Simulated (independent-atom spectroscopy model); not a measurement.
Simulated for a thin foil from relativistic binary-encounter-Bethe cross sections with tabulated yields, Coster-Kronig feeding and branching; no absorption or detector response. Only a fixed set of main lines is modelled (Kα, Kβ; from Sc Lℓ, Lη, Lα, Lβ1-4,6,15, Lγ1-3; from Gd Mα and Mβ, which are rough), and Siegbahn partners within 80 eV are merged at their weighted mean. Lines under 0.5 % are left out. Conditions: 80 keV beam, spectrum up to 40 keV.

Task: Which composition gives this spectrum?

```tsv
energy (keV)	relative intensity
0.525	65.7
1.239	75.3
1.272	29.2
3.188	2.3
3.437	0.75
3.604	60.4
3.844	26.3
3.915	10.0
4.101	7.6
4.349	3.4
4.600	2.0
5.546	4.2
6.269	100.0
6.284	1.2
6.940	8.4
6.977	43.6
7.097	11.9
7.116	0.98
7.367	16.9
8.105	7.6
8.413	4.9
26.111	3.1
26.359	5.7
29.710	1.6
```

In this model the signal per atom, relative to the largest, is 0.544 for the peak at 0.525, 0.828 for the peak at 6.269, 1.00 for the peak at 3.604.

A. Tb₂Sb₃O
B. Tb₃SbO₇
C. Tb₂SbO₂
D. TbSbO₄

Result: C. Assignments: 0.525 O Kα1,2, 1.239 Tb Mα1,2, 1.272 Tb Mβ, 3.188 Sb Lℓ, 3.437 Sb Lη, 3.604 Sb Lα1,2, 3.844 Sb Lβ1, 3.915 Sb Lβ3,4, 4.101 Sb Lβ2,15, 4.349 Sb Lγ1, 4.600 Sb Lγ2,3, 5.546 Tb Lℓ, 6.269 Tb Lα1,2, 6.284 Tb Lη, 6.940 Tb Lβ4, 6.977 Tb Lβ1, 7.097 Tb Lβ3, 7.116 Tb Lβ6, 7.367 Tb Lβ2,15, 8.105 Tb Lγ1, 8.413 Tb Lγ2,3, 26.111 Sb Kα2, 26.359 Sb Kα1, 29.710 Sb Kβ1,3. Intensity over signal per atom gives O 65.7/0.544 ≈ 120, Tb 100.0/0.828 ≈ 120, Sb 60.4/1.00 ≈ 60, in the ratio 2 : 2 : 1.
